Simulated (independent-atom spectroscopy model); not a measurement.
## X-ray fluorescence of K₃FeO₂

Material: K₃FeO₂, density 2.426 g/cm³ (from a DFT-relaxed cell). Calculated with the Sherman equation for a thick sample under monochromatic light: primary fluorescence only, ideal detector. Only a fixed set of main lines is modelled (Kα, Kβ; from Sc Lℓ, Lη, Lα, Lβ1-4,6,15, Lγ1-3; from Gd Mα and Mβ, which are rough), and Siegbahn partners within 80 eV are merged at their weighted mean. Lines under 1 keV or 0.3 % are left out.

Conditions: 17.479 keV photons, incidence 60°, take-off 40° from the surface.

```csv
energy (keV),assignment,relative intensity,depth (μm)
3.313,"K Kα1,2",28.4,11
3.590,"K Kβ1,3",4.0,13
6.400,"Fe Kα1,2",100.0,14
7.058,"Fe Kβ1,3",17.1,18
```

The depth is the 1/e sampling depth of each line in this geometry.

No peak is listed for O: its lines are not excited, lie outside the range or fall under the cut.
